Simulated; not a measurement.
## Co$_{2}$Hg: settings compared

input.yaml:

```yaml
crystal:
  lattice:
    - [3.331394, 0.0, 0.0]
    - [0.0, 3.331394, 0.0]
    - [0.0, 0.0, 9.455359]
  atoms:
    - { symbol: Hg, position: [0.25, 0.75, 0.25] }
    - { symbol: Hg, position: [0.75, 0.25, 0.75] }
    - { symbol: Co, position: [0.25, 0.25, 0.3904] }
    - { symbol: Co, position: [0.25, 0.25, 0.8904] }
    - { symbol: Co, position: [0.75, 0.75, 0.6096] }
    - { symbol: Co, position: [0.75, 0.75, 0.1096] }
  symmetry: { tolerance: 0.0003 }
kpoints:
  mp_grid: { grid: [5, 5, 2], shift: [0, 0, 0] }
magnetization:
  spin_polarized: false
scf:
  occupations: { method: fermi_dirac }
hamiltonian:
  pseudopotentials: { kind: paw }
  xc: pbe
basis:
  ecutwfc: 420
output:
  forces: true
  stress: true
  eigenvalues: true
```

Launch command:

```bash
dft run input.yaml --threads 1 --pin off --max-ram 2560MiB --backend cpu --events-out ev --progress --plain --runs-dir out
```

Origin of the cell: a known structure type with other elements, at an estimated volume, so it need not be a known compound.

The smearing width isn't typed, so it takes its default of 0.1 eV.

Output of this run (shortened):

```
Pseudopotentials: kind: paw
Pseudopotential: Hg, paw, valence charge 20, recommended cutoff 420 eV (normal), Hg.paw
Pseudopotential: Co, paw, valence charge 17, recommended cutoff 420 eV (normal), Co.paw
Functional definition: PBE
  exchange = pbe_x(kappa = kappa, mu = beta*pi^2/3)
  correlation = pbe_c(beta = beta)
Crystal: 6 atoms, lattice volume = 104.937 Å³
Basis set: ecut = 420 eV, 2079 PW (Γ), exchange–correlation on 48×48×128 points (8 copies of the dense FFT grid, shifted against one another)
Bands: 65, of which v1, the nominal top of the filled ones, is band 54 counted from 1 (53 counted from 0)
Symmetry: 16 space group operations
Space group: P42/nmc (ITA 137), of the structure as read, at distance tolerance 1.4e-3 Å
k-points: 12 of 50
[… 4 lines left out …]
Initial density: superposition of atomic densities (neutral atoms: chi_scale 0, normalization atom), corrected by the library's trained network
Functional: x = pbe(κ = 0.804, μ = 0.219515), c = pbe(β = 0.066725)
SCF iter   1: F=—  HF=-48114.646286 eV  Δρ=1.58e-2  dr2=1.86e-1  defer=5
SCF iter   2: F=—  HF=-48114.624875 eV  Δρ=7.00e-3  dr2=5.91e-2  defer=10
SCF iter   3: F=—  HF=-48114.615773 eV  Δρ=3.90e-3  dr2=9.68e-3  defer=10
SCF iter   4: F=—  HF=-48114.613523 eV  Δρ=1.07e-3  dr2=1.60e-3  defer=10
SCF iter   5: F=—  HF=-48114.613368 eV  Δρ=4.52e-4  dr2=2.72e-4  defer=10
SCF iter   6: F=—  HF=-48114.613346 eV  Δρ=3.48e-4  dr2=4.77e-5  defer=10
SCF iter   7: F=—  HF=-48114.613201 eV  Δρ=1.04e-4  dr2=8.49e-6  defer=10
SCF iter   8: F=—  HF=-48114.613202 eV  Δρ=3.55e-5  dr2=1.14e-6  defer=10
SCF iter   9: F=-48114.613203 eV  HF=-48114.613203 eV  Δρ=8.65e-6  dr2=7.07e-8
SCF 1 converged in 9 iterations: F = -48114.613203 eV  dr2 = 7.07e-8
SCF converged after 9 iterations
Free energy (F): -48114.613203 eV
Harris-Foulkes:  -48114.613203 eV  (|F-HF|=1.61e-8)
Internal energy: -48113.996578 eV  (E = F + TS)
E sigma→0 (E₀):  -48114.304890 eV
Entropy (-TS):   -0.616625 eV (-102.771 meV/atom)
Fermi energy:    13.745687 eV
--- Per-component energies (eV) ---
  E_band       = -2131.499123
  E_kinetic    = 3042.535369
  E_local      = -20353.146161  (includes V_loc(G=0)·N_el)
  E_nonlocal   = 2011.948698
  E_hartree    = 8705.570843
  E_xc         = -1074.267239
  E_vxc        = -1341.998191  (∫ρ·V_xc dr)
  E_paw        = -25984.783719  (= ΣΔE_a)
  E_vpaw       = -2901.982501  (= ΣTr[D̂ρ^β])
  E_aug_tail   = 0.002122  (compensation charges beyond the density's cutoff)
  E_ewald      = -14461.856490
  E_smearing   = -0.616625  (= −TS)
  Σ components = -48114.613203   (vs F -48114.613203, Δ=0.00e0)
--- Forces (eV/Å), atoms counted from 1 ---
  atom   1  Hg     0.000000     0.000000     0.000000
  atom   2  Hg     0.000000     0.000000    -0.000000
  atom   3  Co     0.000000     0.000000     8.448931
  atom   4  Co     0.000000     0.000000     8.448931
  atom   5  Co     0.000000     0.000000    -8.448931
  atom   6  Co     0.000000     0.000000    -8.448931
  max |Σ_I F_I| component: 3.55e-15 eV/Å
--- Stress (GPa, compression-positive) ---
       33.289744       0.000000       0.000000
        0.000000      33.289744       0.000000
        0.000000       0.000000      43.916132
  P = ⅓ Tr σ = 36.8319 GPa (368.319 kbar)
```

The same input was run again with these changes:

1. `crystal.symmetry` { tolerance: 0.0003 } → { detect: false }
2. `crystal.symmetry` { tolerance: 0.0003 } → { detect: false }; `scf.mixing.algorithm` default → broyden; `scf.mixing.beta` default → 0.1
3. `scf.mixing.preconditioner` default → kerker_dos; `scf.occupations.method` fermi_dirac → methfessel_paxton; `scf.occupations.width` default → 0.01
4. `scf.mixing` default → { algorithm: anderson, beta: 0.005, ndim: 1 }; `scf.max_iter` default → 50

| run | end | SCF iterations | P (GPa) | max force component (eV/Å) | gap on mesh (eV) | moment (μB) | ΔE(σ→0) (meV/atom) |
| --- | --- | --- | --- | --- | --- | --- | --- |
| base | converged | 9 | 36.83 | 8.449 | none | – | 0 |
| 1 | converged | 9 | 36.83 | 8.449 | none | – | 0.00 |
| 2 | converged | 23 | 36.83 | 8.449 | none | – | 0.00 |
| 3 | converged | 26 | 36.16 | 8.549 | none | – | 7.25 |
| 4 | converged | 37 | 36.83 | 8.449 | none | – | 0.00 |

Energies are compared only where functional, datasets, charge and starting cell are the same.

Caveats of the base run: no spin polarisation, so a magnetic state may lie lower; no spin-orbit coupling, though heavy elements are present; the given cell is far from equilibrium, with atoms too close or a volume far off; the k mesh is coarse if the cell is a metal.

Time of the base run: 5.7 s on 1 thread of Arm Neoverse V1, on a shared host, peak memory 0.38 GiB, from the program's own first density.
